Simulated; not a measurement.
A run. Input:

Input:
```yaml
crystal:
  lattice:
    - [1.9511322542, -6.3931495887, 0.0]
    - [1.9511322542, 6.3931495887, 0.0]
    - [0.0, 0.0, 7.9503273151]
  atoms:
    - { symbol: Te, position: [0.0, 0.0, 0.0] }
    - { symbol: Te, position: [0.0, 0.0, 0.5] }
    - { symbol: Te, position: [0.7417061641, 0.2582938359, 0.75] }
    - { symbol: Te, position: [0.2582938359, 0.7417061641, 0.25] }
    - { symbol: Pd, position: [0.5338550457, 0.4661449543, 0.75] }
    - { symbol: Pd, position: [0.4661449543, 0.5338550457, 0.25] }
    - { symbol: Pd, position: [0.6621038106, 0.3378961894, 0.0684446639] }
    - { symbol: Pd, position: [0.3378961894, 0.6621038106, 0.9315553361] }
    - { symbol: Pd, position: [0.3378961894, 0.6621038106, 0.5684446639] }
    - { symbol: Pd, position: [0.6621038106, 0.3378961894, 0.4315553361] }
kpoints:
  mp_grid: { grid: [11, 11, 5] }
hamiltonian:
  xc: r2scan
  pseudopotentials: { kind: paw }
scf:
  occupations: { method: gaussian, width: 0.05 }
relax:
  f_tol: 0.01
  max_steps: 60
  cell: { stress_tol: 0.015 }
output: { eigenvalues: true }
```

Output (shortened):

```
Pseudopotential: Te, paw, valence charge 16
Pseudopotential: Pd, paw, valence charge 18
Functional definition: r2SCAN
Crystal: 10 atoms, lattice volume = 198.343 Å³
Basis set: ecut = 500 eV, 5013 PW (Γ), exchange–correlation on 200×200×240 points (64 copies of the dense FFT grid, shifted against one another)
Bands: 104, of which v1, the nominal top of the filled ones, is band 86 counted from 1 (85 counted from 0)
Symmetry: 8 space group operations
Space group: Cmcm (ITA 63), of the structure as read, at distance tolerance 5.8e-5 Å
k-points: 108 of 605
SCF iter   1: F=—  HF=-69897.079196 eV  |F-HF|=—  |Δ(HF+E_count)|=         —  Δρ=1.15e-2  dr2=1.80e-1  dr2_τ=4.79e-2  ethr=1.77e-3  ⟨swp⟩=5.7  Hψ=41952  notcnv=0  defer=361
preconditioner: auto → LDOS
SCF iter   2: F=—  HF=-69897.151257 eV  |F-HF|=—  |Δ(HF+E_count)|=   7.21e-2  Δρ=4.26e-3  dr2=3.16e-2  dr2_τ=5.11e-3  ethr=1.05e-4  ⟨swp⟩=2.0  Hψ=17762  notcnv=0  defer=1264
SCF iter   3: F=—  HF=-69897.147740 eV  |F-HF|=—  |Δ(HF+E_count)|=   3.52e-3  Δρ=1.66e-3  dr2=6.26e-3  dr2_τ=5.39e-4  ethr=1.84e-5  ⟨swp⟩=2.2  Hψ=19470  notcnv=0  defer=1264
SCF iter   4: F=—  HF=-69897.146314 eV  |F-HF|=—  |Δ(HF+E_count)|=   1.43e-3  Δρ=4.27e-4  dr2=4.01e-4  dr2_τ=2.59e-5  ethr=3.64e-6  ⟨swp⟩=2.0  Hψ=14058  notcnv=0  defer=1264
SCF iter   5: F=—  HF=-69897.146280 eV  |F-HF|=—  |Δ(HF+E_count)|=   3.40e-5  Δρ=1.11e-4  dr2=3.95e-5  dr2_τ=4.13e-6  ethr=2.33e-7  ⟨swp⟩=2.0  Hψ=16653  notcnv=0  defer=1264
SCF iter   6: F=—  HF=-69897.146292 eV  |F-HF|=—  |Δ(HF+E_count)|=   1.16e-5  Δρ=2.36e-5  dr2=1.06e-6  dr2_τ=3.89e-8  ethr=2.30e-8  ⟨swp⟩=2.0  Hψ=16654  notcnv=0  defer=1264
SCF iter   7: F=-69897.146292 eV  HF=-69897.146292 eV  |F-HF|=5.86e-8  |Δ(HF+E_count)|=   6.10e-7  Δρ=5.96e-6  dr2=6.00e-8  dr2_τ=3.72e-9  ethr=5.81e-11  ⟨swp⟩=11.3  Hψ=59320  notcnv=0
SCF 1 converged in 7 iterations: F = -69897.146292 eV  dr2 = 6.00e-8
relax step   1: F+E_penalty+E_count = -69897.14629224 eV  Δ(F+E_penalty+E_count) = +0.000e0 eV  max|allowed force component| = 2.760e-2 eV/Å  Δτ_max = 0.0000 Å  P = -0.012 GPa  Ω = 198.343 Å³  (7 SCF iters, dr2 threshold 1.00e-7 eV, accepted)
Crystal: 10 atoms, lattice volume = 198.331 Å³
Basis set: ecut = 500 eV, 5021 PW (Γ), exchange–correlation on 200×200×240 points (64 copies of the dense FFT grid, shifted against one another)
iter 1 solved again at ethr=4.41e-7 eV; its pass at ethr=3.10e-3 eV (dr2=7.59e-4 eV) is discarded
SCF iter   1: F=—  HF=-69897.122098 eV  |F-HF|=—  |Δ(HF+E_count)|=         —  Δρ=9.20e-4  dr2=7.26e-4  dr2_τ=3.42e-2  ethr=4.41e-7  ⟨swp⟩=3.0  Hψ=48556  notcnv=0
preconditioner: auto → LDOS
SCF iter   2: F=—  HF=-69897.147058 eV  |F-HF|=—  |Δ(HF+E_count)|=   2.50e-2  Δρ=7.95e-4  dr2=7.30e-4  dr2_τ=4.75e-5  ethr=4.22e-7  ⟨swp⟩=2.9  Hψ=21876  notcnv=0
SCF iter   3: F=—  HF=-69897.146906 eV  |F-HF|=—  |Δ(HF+E_count)|=   1.52e-4  Δρ=2.98e-4  dr2=8.65e-5  dr2_τ=6.33e-6  ethr=4.22e-7  ⟨swp⟩=2.2  Hψ=16011  notcnv=0
SCF iter   4: F=—  HF=-69897.146930 eV  |F-HF|=—  |Δ(HF+E_count)|=   2.40e-5  Δρ=9.61e-5  dr2=1.83e-5  dr2_τ=2.50e-6  ethr=5.03e-8  ⟨swp⟩=2.0  Hψ=20077  notcnv=0
SCF iter   5: F=—  HF=-69897.146924 eV  |F-HF|=—  |Δ(HF+E_count)|=   5.95e-6  Δρ=2.02e-5  dr2=6.99e-7  dr2_τ=3.79e-8  ethr=1.06e-8  ⟨swp⟩=2.2  Hψ=17189  notcnv=0
SCF iter   6: F=-69897.146924 eV  HF=-69897.146924 eV  |F-HF|=7.74e-9  |Δ(HF+E_count)|=   1.13e-7  Δρ=4.46e-6  dr2=3.67e-8  dr2_τ=5.28e-9  ethr=6.55e-11  ⟨swp⟩=4.3  Hψ=50708  notcnv=0
SCF 2 converged in 6 iterations: F = -69897.146924 eV  dr2 = 3.67e-8
relax step   2: F+E_penalty+E_count = -69897.14692435 eV  Δ(F+E_penalty+E_count) = -6.321e-4 eV  max|allowed force component| = 2.154e-2 eV/Å  Δτ_max = 0.0107 Å  P = +0.001 GPa  Ω = 198.331 Å³  energy of the carried Pulay correction = +1.071e-5 eV  (6 SCF …
Crystal: 10 atoms, lattice volume = 198.327 Å³
iter 1 solved again at ethr=6.83e-8 eV; its pass at ethr=3.10e-3 eV (dr2=1.17e-4 eV) is discarded
SCF iter   1: F=—  HF=-69897.143212 eV  |F-HF|=—  |Δ(HF+E_count)|=         —  Δρ=3.67e-4  dr2=1.18e-4  dr2_τ=5.64e-3  ethr=6.83e-8  ⟨swp⟩=3.0  Hψ=43533  notcnv=0
preconditioner: auto → LDOS
SCF iter   2: F=—  HF=-69897.147204 eV  |F-HF|=—  |Δ(HF+E_count)|=   3.99e-3  Δρ=3.19e-4  dr2=1.13e-4  dr2_τ=7.40e-6  ethr=6.83e-8  ⟨swp⟩=2.8  Hψ=21233  notcnv=0
SCF iter   3: F=—  HF=-69897.147181 eV  |F-HF|=—  |Δ(HF+E_count)|=   2.37e-5  Δρ=1.16e-4  dr2=1.25e-5  dr2_τ=1.05e-6  ethr=6.57e-8  ⟨swp⟩=2.7  Hψ=18216  notcnv=0
SCF iter   4: F=—  HF=-69897.147200 eV  |F-HF|=—  |Δ(HF+E_count)|=   1.91e-5  Δρ=2.26e-5  dr2=8.02e-7  dr2_τ=1.14e-7  ethr=7.27e-9  ⟨swp⟩=2.0  Hψ=19818  notcnv=0
SCF iter   5: F=—  HF=-69897.147200 eV  |F-HF|=—  |Δ(HF+E_count)|=   2.08e-7  Δρ=7.00e-6  dr2=1.29e-7  dr2_τ=6.51e-9  ethr=4.66e-10  ⟨swp⟩=2.1  Hψ=19144  notcnv=0
SCF iter   6: F=-69897.147200 eV  HF=-69897.147200 eV  |F-HF|=7.73e-9  |Δ(HF+E_count)|=   2.92e-8  Δρ=2.08e-6  dr2=1.39e-8  dr2_τ=5.88e-10  ethr=1.69e-11  ⟨swp⟩=6.4  Hψ=43307  notcnv=0
SCF 3 converged in 6 iterations: F = -69897.147200 eV  dr2 = 1.39e-8
relax step   3: F+E_penalty+E_count = -69897.14719953 eV  Δ(F+E_penalty+E_count) = -2.752e-4 eV  max|allowed force component| = 1.855e-3 eV/Å  Δτ_max = 0.0035 Å  P = +0.006 GPa  Ω = 198.327 Å³  energy of the carried Pulay correction = +1.370e-5 eV  (6 SCF …
Crystal: 10 atoms, lattice volume = 198.327 Å³
iter 1 solved again at ethr=1.39e-8 eV; its pass at ethr=3.10e-3 eV (dr2=2.40e-5 eV) is discarded
SCF iter   1: F=—  HF=-69897.147195 eV  |F-HF|=—  |Δ(HF+E_count)|=         —  Δρ=1.28e-5  dr2=4.71e-8  dr2_τ=2.53e-7  ethr=1.39e-8  ⟨swp⟩=4.0  Hψ=81402  notcnv=0
preconditioner: auto → LDOS
SCF iter   2: F=—  HF=-69897.147214 eV  |F-HF|=—  |Δ(HF+E_count)|=   1.91e-5  Δρ=3.04e-6  dr2=2.41e-8  dr2_τ=1.46e-9  ethr=2.74e-11  ⟨swp⟩=2.1  Hψ=20527  notcnv=0
SCF iter   3: F=—  HF=-69897.147214 eV  |F-HF|=—  |Δ(HF+E_count)|=   7.45e-9  Δρ=1.15e-6  dr2=3.93e-9  dr2_τ=4.50e-10  ethr=1.40e-11  ⟨swp⟩=2.0  Hψ=17921  notcnv=0
SCF iter   4: F=—  HF=-69897.147214 eV  |F-HF|=—  |Δ(HF+E_count)|=  5.53e-10  Δρ=2.40e-7  dr2=3.82e-11  dr2_τ=2.90e-11  ethr=2.29e-12  ⟨swp⟩=2.0  Hψ=16413  notcnv=0
SCF iter   5: F=-69897.147214 eV  HF=-69897.147214 eV  |F-HF|=0.00e0  |Δ(HF+E_count)|=  2.33e-10  Δρ=6.52e-8  dr2=7.37e-12  dr2_τ=1.32e-12  ethr=1.00e-12  ⟨swp⟩=7.3  Hψ=52400  notcnv=0
SCF 4 converged in 5 iterations: F = -69897.147214 eV  dr2 = 7.37e-12
relax step   4: F+E_penalty+E_count = -69897.14721445 eV  Δ(F+E_penalty+E_count) = -1.492e-5 eV  max|allowed force component| = 1.799e-3 eV/Å  Δτ_max = 0.0000 Å  P = +0.006 GPa  Ω = 198.327 Å³  stress off target by 1.08e-2 GPa  SCF on the basis re-selected at …
basis re-selected at this cell: Δ(F+E_penalty+E_count) = -1.492e-5 eV, ΔP = +0.000 GPa vs the last step
the relaxation is at rest under the 8 symmetry operations that the run kept from its start: a minimum is not shown …
SCF converged after 5 iterations
Stability not checked: this state was not tested for a lower state beside it, because too few of the mixer's solves of this state at the end of the SCF gave a …
Free energy (F): -69897.147214 eV
Harris-Foulkes:  -69897.147214 eV  (|F-HF|=0.00e0)
Internal energy: -69897.140614 eV  (E = F + TS)
E sigma→0 (E₀):  -69897.143914 eV
Entropy (-TS):   -0.006600 eV (-0.660 meV/atom)
Fermi energy:    15.624323 eV
--- Per-component energies (eV) ---
  E_band       = -2113.243444
  E_kinetic    = 3823.215083
  E_local      = -16815.419484  (includes V_loc(G=0)·N_el)
  E_nonlocal   = 72.357986
  E_hartree    = 8092.694643
  E_xc         = -1423.166182
  E_vxc        = -1843.908364  (∫ρ·V_xc dr)
  E_paw        = -41387.473124  (= ΣΔE_a)
  E_vpaw       = -3665.313689  (= ΣTr[D̂ρ^β])
  E_aug_tail   = 0.000505  (compensation charges beyond the density's cutoff)
  E_vtau       = 130.435367  (kinetic-family band-sum trace: ∫τ·v_τ [+ j·A + Jᵃ·Aᵃ] dr)
  E_ewald      = -22257.776944
  E_core_change = -1.573098  (= ΣΔE_core)
  E_smearing   = -0.006600  (= −TS)
  E_closure    = 0.000000  (closes the sum)
  Σ components = -69897.147214   (vs F -69897.147214, Δ=0.00e0)
  [band-id]    e_kinetic+e_local+e_nonlocal+2·e_hartree+e_vxc+e_vpaw+e_augmentation_tail+e_vtau = -2113.243309   (vs E_band -2113.243444, Δ=1.34e-4)
--- Forces (eV/Å), atoms counted from 1 ---
  atom   1  Te     0.00000000     0.00000000     0.00000000
  atom   2  Te     0.00000000     0.00000000     0.00000000
  atom   3  Te     0.00000000    -0.00096474     0.00000000
  atom   4  Te     0.00000000     0.00096474     0.00000000
  atom   5  Pd     0.00000000    -0.00014012     0.00000000
  atom   6  Pd     0.00000000     0.00014012     0.00000000
  atom   7  Pd     0.00000000     0.00147027     0.00179880
  atom   8  Pd     0.00000000    -0.00147027    -0.00179880
  atom   9  Pd     0.00000000    -0.00147027     0.00179880
  atom  10  Pd     0.00000000     0.00147027    -0.00179880
  max |Σ_I F_I| component: 1.04e-17 eV/Å
--- Stress (GPa, compression-positive) ---
        0.003453       0.000000       0.000000
        0.000000       0.010811       0.000000
        0.000000       0.000000       0.002874
  P = ⅓ Tr σ = 0.0057 GPa (0.057 kbar)
--- Band table (eV; the first three rows and the last of 108) ---
  k-point 0: bands = ["-71.2119", "-71.2084", "-71.2058", "-71.2032", "-71.1830", "-71.1821", "-36.2314", "-36.2267", "-36.1789", "-36.1752", "-36.1688", "-36.1621", "-36.1572", "-36.1539", "-36.1517", "-36.1464", "-36.1235", "-36.1202", "-36.0757", …
  k-point 1: bands = ["-71.2117", "-71.2089", "-71.2054", "-71.2034", "-71.1829", "-71.1822", "-36.2314", "-36.2280", "-36.1767", "-36.1762", "-36.1684", "-36.1632", "-36.1571", "-36.1528", "-36.1487", "-36.1469", "-36.1238", "-36.1235", "-36.0746", …
  k-point 2: bands = ["-71.2109", "-71.2099", "-71.2046", "-71.2039", "-71.1826", "-71.1824", "-36.2312", "-36.2300", "-36.1765", "-36.1754", "-36.1671", "-36.1652", "-36.1531", "-36.1505", "-36.1484", "-36.1469", "-36.1275", "-36.1257", "-36.0743", …
  k-point 107: bands = ["-71.2105", "-71.2100", "-71.2049", "-71.2041", "-71.1826", "-71.1823", "-36.2328", "-36.2296", "-36.1759", "-36.1742", "-36.1673", "-36.1653", "-36.1515", "-36.1502", "-36.1483", "-36.1444", "-36.1285", "-36.1266", "-36.0757", …
--- Relaxed structure (3 steps of the walk, 3 accepted, 1 SCFs on fresh bases) ---
  F+E_penalty+E_count = -69897.14721445 eV   max|allowed force component| = 1.799e-3 eV/Å   (the final SCF, on the basis selected at the relaxed cell)
  cell:  # Å, volume = 198.3274 Å³
    - [1.9463779113417017, -6.408023480997219, -8.391523026576993e-19]
    - [1.9463779113417017, 6.408023480997219, 8.391523026576993e-19]
    - [0.0, 1.0435444033940036e-18, 7.9506294176001555]
  atoms:
    - { symbol: Te, position: [0.0, 0.0, 0.0] }
    - { symbol: Te, position: [0.0, 0.0, 0.5] }
    - { symbol: Te, position: [0.7419139410175382, 0.25808605898246206, 0.75] }
    - { symbol: Te, position: [0.25808605898246206, 0.7419139410175382, 0.25] }
    - { symbol: Pd, position: [0.534413803352286, 0.46558619664771417, 0.75] }
    - { symbol: Pd, position: [0.46558619664771417, 0.534413803352286, 0.25] }
    - { symbol: Pd, position: [0.6621595399015308, 0.3378404600984695, 0.06840107367575111] }
    - { symbol: Pd, position: [0.3378404600984695, 0.6621595399015308, 0.9315989263242488] }
    - { symbol: Pd, position: [0.3378404600984695, 0.6621595399015308, 0.5684010736757512] }
    - { symbol: Pd, position: [0.6621595399015308, 0.3378404600984695, 0.4315989263242489] }
```

Cost: very roughly 13 core-minutes on shared cores.

The workflow started from a Materials Project entry (that database holds measured and hypothetical structures alike); the Crystallography Open Database copy checked does not list it. Whether it is the stable phase at ambient conditions was not checked. Symmetry was held in the r²SCAN relaxation; whether a distortion lowers the energy is not shown. No spin polarisation was allowed. Spin–orbit coupling is left out wherever it is not named.

Potentials: the later of the program's two PAW sets.

The program is a plane-wave DFT code.
